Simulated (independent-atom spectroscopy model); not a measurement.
# Angle-resolved photoemission from 1.4 nm LiF on SiC

Model calculation of the angle-resolved photoelectron peak ratio of a uniform film on a substrate, with effective attenuation lengths from TPP-2M inelastic mean free paths (nominal band gaps) corrected for elastic scattering by the single-scattering albedo, Dirac-Hartree-Slater cross sections, magic-angle geometry in the dipole approximation. Angles are from the surface normal. Film LiF (2.6 g/cm³) on SiC (3.21 g/cm³), photon energy 5414.7 eV, peaks F 1s (film) and Si 1s (substrate).

Attenuation lengths: 13.6 nm for the film peak in the film, 10.7 nm for the substrate peak in the film and 5.94 nm in the substrate.

The ratio is R = R∞·[1 − exp(−d/(L_f cos θ))]/exp(−d/(L_s cos θ)), with L_f and L_s the first two lengths and R∞ = 0.5138 the ratio of the bulk signals, which holds the third.

```tsv
emission angle (°)	film/substrate ratio
0	0.0571
10	0.0580
20	0.0611
30	0.0667
40	0.0764
45	0.0835
50	0.0929
55	0.106
```
